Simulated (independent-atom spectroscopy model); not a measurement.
Calculated: angle-resolved photoelectron peak ratio of a uniform film on a substrate, with effective attenuation lengths from TPP-2M inelastic mean free paths (nominal band gaps) corrected for elastic scattering by the single-scattering albedo, Dirac-Hartree-Slater cross sections, magic-angle geometry in the dipole approximation. Angles are from the surface normal. Film Al₂O₃ (3.68 g/cm³) on Si (2.33 g/cm³), photon energy 5414.7 eV, peaks Al 1s (film) and Si 1s (substrate).

Attenuation lengths: 7.12 nm for the film peak in the film, 6.67 nm for the substrate peak in the film and 6.42 nm in the substrate.

Question: The model is R = R∞·[1 − exp(−d/(L_f cos θ))]/exp(−d/(L_s cos θ)), with L_f and L_s the lengths of the film and substrate peaks in the film, and R∞ = 0.7328 the ratio of the two bulk signals. How thick is the film?

| emission angle (°) | film/substrate ratio |
| --- | --- |
| 0 | 0.301 |
| 10 | 0.306 |
| 20 | 0.324 |
| 30 | 0.358 |
| 40 | 0.417 |
| 45 | 0.462 |
| 50 | 0.524 |
| 55 | 0.610 |

Answer: d = 2.4 nm. At normal emission 1 − exp(−d/L_f) = 0.286 and exp(−d/L_s) = 0.698, which gives R ≈ 0.301.
